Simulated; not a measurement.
A generated cell, not matched to a known phase here, of Al2Pt: I4/mcm (No. 140), tI12; a = 6.0353 Å, b = 6.0353 Å, c = 5.2833 Å, α = 90.00°, β = 90.00°, γ = 90.00°; Al 8h (0.339, 0.161, 0.000); Pt 4a (0.000, 0.000, 0.250). These are r2SCAN (plane waves to 500 eV, PAW, scalar-relativistic) values and carry that method's errors. Element references: Pt (body-centred tetragonal, I4/mmm, a = 3.377 Å, c = 2.714 Å), Al (fcc, Fm-3m). Platinum's ambient form is fcc; against a lower-lying fcc reference the formation energy would be less negative.

Task: Predict the formation energy of this I4/mcm form of Al2Pt from fcc Al and I4/mmm Pt with r2SCAN.

Result: -0.71 eV/atom.

A lower structure of this composition may exist.

Static energies, no anion corrections, no zero-point energy. Values are rounded to 0.01 eV/atom. Not shown to be the ambient phase of their composition (a lower form may be missing, and a cell relaxed within its start's symmetry can be a saddle point): Al2Pt (I4/mcm). Spin-orbit coupling is missing from these energies, which matters for elements this heavy. The compounds carry no spin polarisation.
